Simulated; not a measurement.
## WS2: S vacancy

All numbers below come from DFT LDA, scalar-relativistic, plane waves, PAW. Run with 420 eV cutoff, 2×2×2 k-mesh, Gaussian smearing of 0.01 eV, collinear spin in charge -1 alone.

Host crystal, relaxed:

```
W S
1.0
     3.12678    0.00000    0.00000
    -1.56339    2.70788    0.00000
     0.00000    0.00000   12.16270
W S
2 4
Direct
  0.33333 0.66667 0.25000
  0.66667 0.33333 0.75000
  0.33333 0.66667 0.62158
  0.66667 0.33333 0.12158
  0.33333 0.66667 0.87842
  0.66667 0.33333 0.37842
```

Supercell of 42 atoms, rows in host cell vectors: -2 -3 0; 3 1 0; 0 0 1. Atoms relax at the host's cell from a start displaced at random by 0.06 Å near the defect, so other minima may exist. The cell is small, so energies carry finite-size errors of tenths of an eV. The host's Kohn–Sham gap is 0.83 eV. Charged cells are corrected for image charges with the computed static dielectric tensor (mean 11.7) and aligned with the host's potential at far atoms (alignment terms reach 0.35 eV; the program doubts the alignment in some charges, where it is up to 0.35 eV). No band-filling term is added, and the Fermi level counts from the host's valence band top.

Spin-orbit coupling is left out, which matters for the bands and energies of heavy elements. Starting moments were lost in some runs.

Defect: S vacancy at (0.333, 0.667, 0.622) of the host cell.

Problem. Does the neutral defect carry a moment, and how do its surroundings relax?

Solution. The neutral run had no spin polarisation, so a moment wasn't tested. The nearest neighbours before are 3 W at 2.39 Å; after relaxation the atoms near the site are 3 W at 2.35 Å; the largest move is 0.07 Å.

Problem. Charges 0, -1 were computed. Which is stable where in the gap?

Solution. Among the charges computed the stable one is 0 at the valence band top and stays so across the gap. In charge -1 the extra carrier would gain by moving to a band edge of the host, so it isn't bound in the gap. In charge -1 the cell has partly filled bands: a level of the defect may be part filled, the carrier may sit in the host's bands, or levels may cross between the k points, so transitions that involve it are doubtful. Without the alignment that the program doubts, the level (0/-1) would lie at 0.57 eV, inside the gap, so these runs don't decide whether the defect changes charge there. Levels between neighbouring charges: (0/-1) 0.92 eV.

Cost: 3 runs of about 100 core-minutes in all, on AMD EPYC (Zen 3) (shared hosts).